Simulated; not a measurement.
NaCl (rock salt, Fm-3m) under volume change, DFT-r²SCAN with PAW potentials, scaled uniformly.

```json
[
 {"V (Å³/atom)": "20.059", "E − E(relaxed) (meV/atom)": "18.4", "P (GPa)": "3.24", "gap on the k-mesh (eV)": "6.40"},
 {"V (Å³/atom)": "20.720", "E − E(relaxed) (meV/atom)": "7.7", "P (GPa)": "1.97", "gap on the k-mesh (eV)": "6.25"},
 {"V (Å³/atom)": "21.382", "E − E(relaxed) (meV/atom)": "1.8", "P (GPa)": "0.90", "gap on the k-mesh (eV)": "6.10"},
 {"V (Å³/atom)": "22.043", "E − E(relaxed) (meV/atom)": "0.0", "P (GPa)": "0.00", "gap on the k-mesh (eV)": "5.97"},
 {"V (Å³/atom)": "22.704", "E − E(relaxed) (meV/atom)": "1.6", "P (GPa)": "-0.76", "gap on the k-mesh (eV)": "5.85"},
 {"V (Å³/atom)": "23.366", "E − E(relaxed) (meV/atom)": "6.1", "P (GPa)": "-1.39", "gap on the k-mesh (eV)": "5.73"},
 {"V (Å³/atom)": "24.027", "E − E(relaxed) (meV/atom)": "13.0", "P (GPa)": "-1.93", "gap on the k-mesh (eV)": "5.63"}
]
```

Q: What does a third-order Birch–Murnaghan fit give for V₀, B₀ and B′?

A: V₀ = 22.05 Å³/atom, B₀ = 27.5 GPa, B′ = 4.7.

Q: How does the gap respond to pressure near equilibrium?

A: dE_g/d ln V ≈ -4.3 eV, so dE_g/dP = −(dE_g/d ln V)/B₀ ≈ 150 meV/GPa (for the gap sampled on this mesh).

The r²SCAN relaxation kept the symmetry of its start.

Potentials: the later of the program's two PAW sets.
